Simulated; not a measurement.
CeO$_{2}$ (fluorite, space group No. 225) at seven volumes, the unnamed program at the PBEsol level (PAW), scaled uniformly. One row is withheld.

| V (Å³/atom) | P (GPa) |
|---|---|
| 11.928 | 22.32 |
| 12.321 | 13.64 |
| 12.715 | 6.27 |
| 13.108 | 0.00 |
| 13.501 | -5.33 |
| 13.894 | -9.84 |
| 14.288 | ? |

Problem. Fit the shown pressures and predict the withheld one.

Solution. P = (3/2)B₀(x^(7/2) − x^(5/2))[1 + (3/4)(B′ − 4)(x − 1)] with x = (V₀/V)^(2/3). Least squares on the six rows gives V₀ = 13.108 Å³/atom, B₀ = 192 GPa, B′ = 4.39. At V = 14.288, x = 0.9442 and P = -13.70 GPa. The run itself gave -13.67 GPa.

Space group Fm-3m (fluorite). Symmetry was held in the PBEsol relaxation; phonons on a q-mesh show no instability. The run is not spin-polarised. The 4f shell is in the valence. No Hubbard U is applied. Spin–orbit coupling is left out wherever it is not named.

Potentials: the later of the program's two PAW sets.
